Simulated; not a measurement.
Level of theory: DFT PBE, scalar-relativistic, plane waves, PAW. Settings: cutoff 420 eV, Γ-centred meshes spaced at most about 0.3 Å⁻¹, and about 0.25 Å⁻¹ or finer for metals (2π included), Gaussian smearing. Spin is collinear in cells that carry moments; the others ran without spin or lost their moments.

Temperature and zero-point effects are left out.

Two forms of Y3Re were relaxed alike.

A. (parallel moments up to 0.2 μB)

```yaml
crystal:
  lattice:
    - [4.63202, 0.00000, 0.00000]
    - [0.00000, 4.63202, 0.00000]
    - [0.00000, 0.00000, 4.63202]
  atoms:
    - { symbol: Y, position: [0.50000, 0.00000, 0.00000] }
    - { symbol: Y, position: [0.00000, 0.50000, 0.00000] }
    - { symbol: Y, position: [0.00000, 0.00000, 0.50000] }
    - { symbol: Re, position: [0.50000, 0.50000, 0.50000] }
```

B. (no moments)

```yaml
crystal:
  lattice:
    - [5.83759, 0.00000, 0.00000]
    - [0.00000, 5.83759, 0.00000]
    - [0.00000, 0.00000, 5.83759]
  atoms:
    - { symbol: Y, position: [0.00000, 0.50000, 0.25000] }
    - { symbol: Y, position: [0.00000, 0.50000, 0.75000] }
    - { symbol: Y, position: [0.25000, 0.00000, 0.50000] }
    - { symbol: Y, position: [0.75000, 0.00000, 0.50000] }
    - { symbol: Y, position: [0.50000, 0.75000, 0.00000] }
    - { symbol: Y, position: [0.50000, 0.25000, 0.00000] }
    - { symbol: Re, position: [0.00000, 0.00000, 0.00000] }
    - { symbol: Re, position: [0.50000, 0.50000, 0.50000] }
```

Problem. Which form is favoured at zero pressure, and by what margin per atom?

Solution. A is lower, by 82 meV/atom. A has the Cu3Au (L1_2) type, space group Pm-3m (No. 221), 24.8 Å³/atom and no gap on its mesh; B has the A15 type, space group Pm-3n (No. 223), 24.9 Å³/atom and no gap. Counting all near atoms (those within 1.25 times the shortest distance at each site; a plus sign parts nearer from farther groups), A has Y 12, Re 12 and B has Y 2+12, Re 12. Their magnetic states differ too, which can make part of the margin. Even the lower one lies +0.39 eV/atom against the reference forms of the elements (uncorrected), so neither is stable at this level. Both come from invented guesses.

Spin–orbit coupling, which can matter for Re, is left out. Another magnetic order may lie lower. Cells relaxed within their symmetry can be saddle points.
